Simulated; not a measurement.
Question: Each is relaxed and computed with r²SCAN (plane waves, PAW). Which has the widest gap?
(A) Na6MgCl8, Fm-3m (Na on 24d, Mg on 4a, Cl on 8c, Cl on 24e)
(B) EuMg2Sb2, P-3m1 (Mg on 2d, Sb on 2d, Eu on 1a)
(C) Mg2Cu3Ge, P6_3/mmc (Mg on 4f, Cu on 6h, Ge on 2a)
(D) MgAl2Ge2, P-3m1 (Mg on 1a, Al on 2d, Ge on 2d)

Answer: A, Na6MgCl8, Fm-3m (Na on 24d, Mg on 4a, Cl on 8c, Cl on 24e). Na6MgCl8: gap 6.08 eV; MgAl2Ge2: metal; Mg2Cu3Ge: metal; EuMg2Sb2: on the edge between metal and semiconductor (0.05 eV between filled and empty states on the k-mesh, in ferromagnetic order; antiferromagnetic order was not run and may have a wider gap). The 4f shell is in the valence, and the state reached may lie above the lowest one. Spin orders computed, not proven ground states: EuMg2Sb2, P-3m1 (Mg on 2d, Sb on 2d, Eu on 1a) ferromagnetic. Standing as an ambient phase not checked: Na6MgCl8, Fm-3m (Na on 24d, Mg on 4a, Cl on 8c, Cl on 24e); MgAl2Ge2, P-3m1 (Mg on 1a, Al on 2d, Ge on 2d); Mg2Cu3Ge, P6_3/mmc (Mg on 4f, Cu on 6h, Ge on 2a); EuMg2Sb2, P-3m1 (Mg on 2d, Sb on 2d, Eu on 1a). All cells were relaxed under the symmetry of their starts (and spin orders); stability against distortions was not tested throughout. Rows with no word on spin ran without spin polarisation. No Hubbard U is applied. Spin–orbit coupling is left out wherever it is not named.

Potentials: the later of the program's two PAW sets.
